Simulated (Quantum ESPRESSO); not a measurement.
## MgZrF₆ (changed cell): field gradients at the nuclei

```
CELL_PARAMETERS angstrom
      0.00000     4.00796     3.94813
      4.00796     0.00000     3.94813
      4.00796     4.00796     0.00000
ATOMIC_POSITIONS crystal
  Mg 0.50000 0.50000 0.50000
  Zr 0.00000 0.00000 0.00000
  F  0.74894 0.25106 0.25106
  F  0.25106 0.74894 0.74894
  F  0.25106 0.74894 0.25106
  F  0.74894 0.25106 0.74894
  F  0.25290 0.25290 0.74710
  F  0.74710 0.74710 0.25290
```
The cell was made here from a computed Materials Project entry: strained by -1 % along the cube axis and by +0.5 % across it, atoms relaxed (PBE without dispersion, pw.x of a modified build of Quantum ESPRESSO, symmetry kept). The parent is MgZrF6 in Fm-3m; whether this form has been observed was not checked. Stability against distortions was not tested. The run has no spin polarisation.

Principal values are ordered |Vxx| ≤ |Vyy| ≤ |Vzz|, η = (Vxx − Vyy)/Vzz, and C_Q = eQVzz/h is given by its size. Cores are frozen. Against all-electron runs on small test molecules, this scheme's |Vzz| missed by −6 to +4 % (−29 % in KF) on F. Mg, Zr had no test against all-electron runs. Static lattice: thermal averaging is not included.

Quadrupole moments taken as inputs (sizes, barn, from the tables of PySCF and pymatgen): ²⁵Mg 0.199, ⁹¹Zr 0.176.

Question: What do the calculations give at each independent site (field gradients by the PAW reconstruction of the field gradient on a scalar-relativistic PBE ground state (Quantum ESPRESSO, JTH datasets), 22.5 Ha, k-mesh 5×5×5 through Γ)?

Answer: 
```tsv
site	site symmetry	Vzz (a.u.)	η_Q	∣C_Q∣ (MHz)
Mg (atom 1)	4/mmm	-0.057	0.00	2.67 (²⁵Mg)
Zr (atom 2)	4/mmm	-0.130	0.00	5.38 (⁹¹Zr)
F1 (atoms 3, 4, 5, 6)	m2m	0.570	0.01	–
F2 (atoms 7, 8)	4mm	0.537	0.00	–
```
